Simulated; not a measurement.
Property card for AlN

AlN (CsCl type, space group No. 221), a = 2.5936 Å, b = 2.5936 Å, c = 2.5936 Å, α = 90.00°, β = 90.00°, γ = 90.00°.

Space group Pm-3m (No. 221), CsCl type; conventional cell a = b = c = 2.594 Å, α = β = γ = 90.00°.

Method: PBEsol in a plane-wave PAW code. Structure relaxed to zero pressure with the same functional. Other levels are named where they apply.

### Cell and energy

```yaml
volume_per_atom: 8.72 Å³
density: 3.90 g/cm³
Formation energy from the elements (no fitted shifts): 197 meV/atom
```

### Electronic structure

```yaml
electronic_character: metallic (no gap)
Density of states at the Fermi level: 0.25 states/eV per atom (mean over ±0.08 eV)
```

### Mechanics

```yaml
Bulk modulus (Birch–Murnaghan fit): 203 GPa
Pressure derivative B′: 4.2
Elastic constants (relaxed ions, GPa): C11 = 654, C12 = -21.7, C44 = -134
mechanical_stability: unstable (C has a negative eigenvalue)
```

The cell is a constructed one: a structure type filled with these elements; neither database checked (COD, Materials Project) lists it. It is not the phase usual at ambient conditions (space group No. 186, 216). The cell was relaxed with PBEsol under the symmetry of its start. As this level gives no gap, shear constants depend on the k-mesh and smearing (Fermi–Dirac, 0.1 eV here). The references are the lowest solids computed at this level, not always the standard phases (solids in place of the gases).

Potentials: the later of the program's two PAW sets.
